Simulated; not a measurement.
Polymorphs of ZnSe, each relaxed with r²SCAN in a plane-wave PAW code:

A: rock salt (Fm-3m)
a = b = c = 5.316 Å, α = β = γ = 90.00°

```json
[
 {"atom": "Se", "site": "4a", "symmetry": "m-3m", "x": "0.0000", "y": "0.0000", "z": "0.0000"},
 {"atom": "Zn", "site": "4b", "symmetry": "m-3m", "x": "0.5000", "y": "0.5000", "z": "0.5000"}
]
```

B: P-6m2
a = b = 3.691 Å, c = 3.320 Å, α = β = 90.00°, γ = 120.00°

```
atom  site  symmetry       x       y       z
----  ----  --------  ------  ------  ------
Zn      1a      -6m2  0.0000  0.0000  0.0000
Se      1f      -6m2  0.6667  0.3333  0.5000
```

C: zinc blende (F-43m)
a = 5.6653 Å, b = 5.6653 Å, c = 5.6653 Å, α = 90.00°, β = 90.00°, γ = 90.00°

```csv
atom,site,symmetry,x,y,z
Se,4c,-43m,0.2500,0.2500,0.2500
Zn,4a,-43m,0.0000,0.0000,0.0000
```

Task: Rank these by energy per atom at 0 K (lowest first), as r²SCAN gives it.

Result: C (+0 meV/atom), A (+319 meV/atom), B (+587 meV/atom)

Task: Give each one's gap.

Result: A no gap; B no gap; C 1.87 eV.

Constructed cells (a structure type filled with these elements, in neither database checked): B. Not the usual ambient phase: A; B. All cells were relaxed under the symmetry of their starts (and spin orders); stability against distortions was not tested throughout. Spin–orbit coupling is left out wherever it is not named.

Energies hold the estimated change up to a 700 eV cutoff; steps of a few meV lie near the error of the meshes.

Potentials: the later of the program's two PAW sets.
